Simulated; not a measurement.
# How the vibrations of CuAu₃ change with volume

Level of theory: DFT LDA, scalar-relativistic, plane waves, PAW. Plane waves to 420 eV; Γ-centred k mesh 10×10×10; Fermi-Dirac smearing of 0.15 eV. No spin polarisation. Phonons by linear response, acoustic sum rule imposed.

Equilibrium structure at this level:
```yaml
crystal:
  lattice:
    - [3.93797, 0.00000, 0.00000]
    - [0.00000, 3.93797, 0.00000]
    - [0.00000, 0.00000, 3.93797]
  atoms:
    - { symbol: Cu, position: [0.00000, 0.00000, 0.00000] }
    - { symbol: Au, position: [0.00000, 0.50000, 0.50000] }
    - { symbol: Au, position: [0.50000, 0.00000, 0.50000] }
    - { symbol: Au, position: [0.50000, 0.50000, 0.00000] }
```

In a metal, frequencies depend on the k mesh and the smearing, soft modes most. Spin–orbit coupling is left out, which can shift energies with elements as heavy as these.

Cells at 0.98 and 1.02 times the equilibrium volume were relaxed in shape and atoms as far as symmetry leaves them free; γ = −d ln ν / d ln V, modes matched by rank.

Problem. Give the optical frequencies at Γ (cm⁻¹) at the three volumes and the mode Grüneisen parameters.

Solution.
| 0.98 V | V | 1.02 V | γ | degeneracy |
| --- | --- | --- | --- | --- |
| 95 | 89 | 84 | 3.00 | 3 |
| 124 | 116 | 108 | 3.44 | 3 |
| 184 | 174 | 165 | 2.79 | 3 |

Problem. What pressures hold the two strained cells, and what bulk modulus follows?

Solution. 4.09 GPa at 0.98 V and -3.58 GPa at 1.02 V, so B = −dP/d ln V ≈ 192 GPa.

Wall time of the runs, where recorded: LDA single point (2 runs, 4 atoms), 8.4 to 8.8 s each; LDA cell relaxation (4 atoms), 36 s; LDA phonon run (3 runs), 4.4 to 4.9 min each. They ran on one thread of Arm Neoverse V1 or Arm Neoverse V2. The times give a sense of scale, and aren't a controlled comparison. The hosts were shared, so the times are rough. The program was a development build.
